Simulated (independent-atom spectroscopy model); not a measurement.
## Ion backscattering of RbBa₄Sb₃O

Material: RbBa₄Sb₃O, density 4.893 g/cm³ (from a DFT-relaxed cell). Calculated for a thin film: kinematic factor at the mean atomic weight, Rutherford cross section in the laboratory frame with L'Ecuyer screening, area = atoms × cross section. Energy loss, isotope splitting and nuclear resonances are left out, resolution is ideal, and atoms about as light as the ion give no peak.

Conditions: 2 MeV ⁴He ions, scattering angle 165°.

```
energy (keV)  assignment  relative intensity  kinematic factor  cross section (b/sr)
         732           O                0.46            0.3659                0.0757
        1663          Rb                10.9            0.8317                  1.82
        1757          Sb                62.3            0.8787                  3.45
        1783          Ba               100.0            0.8917                  4.15
```
